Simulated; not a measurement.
A short materials screen. A cold calorimeter or bolometer resolves small energies when its absorber holds little heat, and in an insulator that falls as (T/Θ)³.

Ge serves as the reference. A cube of 1 mm edge at 0.1 K; all rows have a gap at this level.

Computed with a plane-wave PAW program. Debye temperature: r²SCAN, elastic tensor, Hill average; volume per atom, density: r²SCAN, relaxed cell.

Runs started from generated or typed cells of the structure named: CsCl (for some of its values); AlN; Ge; BN. Not checked to be the ambient phase: 6H-ZnS. Of the phases: the Γ and L minima of Ge lie closer than these levels can tell, and the real crystal has its minimum at L. Over 15 meV/atom above the lowest phase of their formula at hand: ZrO2 (17 meV/atom, r²SCAN), BN (79 meV/atom, r²SCAN, against a layered phase and without a dispersion term, so no safe measure of its stability). Spin–orbit coupling is left out unless named.

| crystal | Debye temperature (K) | V (Å³/atom) | density (g/cm³) |
|---|---|---|---|
| CsCl (CsCl type) | 166 | 35.49 | 3.94 |
| ZrO2 (Pca2₁) | 623 | 11.39 | 5.99 |
| AlN (wurtzite) | 964 | 10.40 | 3.27 |
| Ge (diamond type), reference | 376 | 22.83 | 5.28 |
| CsBr (CsCl type) | 140 | 40.41 | 4.37 |
| CsI (CsCl type) | 117 | 49.01 | 4.40 |
| α-cristobalite SiO2 | 561 | 14.33 | 2.32 |
| BN (wurtzite) | 1940 | 5.90 | 3.49 |
| 6H-ZnS | 362 | 19.57 | 4.13 |

Working rules: C per volume = 1944 J/(K·mol)(T/Θ)³/(0.6022 V) = 3228 (T/Θ)³/V; thermodynamic noise = √(k_B T² C_total); relative noise = noise/noise_ref.

Work out C, noise and relative noise for CsCl.


- C = 3228 × (0.1/166)³/35.49 = 1.988e-8 J/K per cm³
- noise: 0.1 × √(1.3806×10⁻²³ × 1.988e-8 × 0.00100)/1.602×10⁻¹⁹ = 10.34 eV
- relative noise: 10.34/3.783 = 2.7

Put the candidates in order of relative noise, lowest first.

The same steps for every row:

```tsv
crystal	C (J/K per cm³)	noise (eV)	noise (relative)
CsCl (CsCl type)	1.988e-8	10.34	2.7
ZrO2 (Pca2₁)	1.172e-9	2.511	0.66
AlN (wurtzite)	3.465e-10	1.365	0.36
Ge (diamond type), reference	2.660e-9	3.783	1.00
CsBr (CsCl type)	2.911e-8	12.51	3.3
CsI (CsCl type)	4.112e-8	14.87	3.9
α-cristobalite SiO2	1.276e-9	2.620	0.69
BN (wurtzite)	7.493e-11	0.6349	0.168
6H-ZnS	3.477e-9	4.325	1.14
```

Ranking by relative noise, lowest first: BN (0.168 ± 0.010), AlN (0.36 ± 0.022), ZrO2 (0.66 ± 0.040) ≈ α-cristobalite SiO2 (0.69 ± 0.042), Ge (1.00 ± 0.060), 6H-ZnS (1.14 ± 0.069), CsCl (2.7 ± 0.16), CsBr (3.3 ± 0.20), CsI (3.9 ± 0.24). The ± follows from allowances picked for this note (Debye temperature 4 %, volume per atom 1 %), carried to first order and added in quadrature, each row's own inputs moving alone; ≈ joins neighbours closer than their two ± added in quadrature. 4 of the 8 others clearly beat the reference on this figure.

How does Debye temperature go with density in this set, and what is the usual reason?

The usual expectation is that Debye temperature falls with density (dense absorbers stop radiation well, but heavy atoms slow sound and lower Θ). These rows show that weakly (rank correlation −0.37 over 9 rows); without ZrO2 it is −0.64.

Θ comes from averaged elastic constants. Free carriers, two-level defects, nuclear spins and metal films add heat capacity that the Debye law lacks. Where several phases of a formula are at hand, those over 0.1 eV/atom above the lowest were not drawn (by r²SCAN where it compared them, else by the largest value; a layered or molecular lowest phase counts only with a dispersion term); other phases could lie lower still. The rows are a sample and no shortlist: familiar crystals first, some related and some not, whatever their agreement with measurement; tables with many equal figures were not kept. Limits of the draw: gap over 1 eV but for Si, Ge and GaAs, no magnets; for moduli and speeds, an anisotropy index under 2.5, no layered crystals; no unfamiliar magnets, and cubic perovskites only if shown or known to be stable. As a rule kept out of such tables: 4f compounds, open-shell compounds run without a Hubbard term, cells found unstable in the tests at hand, cells close to a higher symmetry, and runs set to a pressure or over 12 % in volume from the crystal's fullest run.
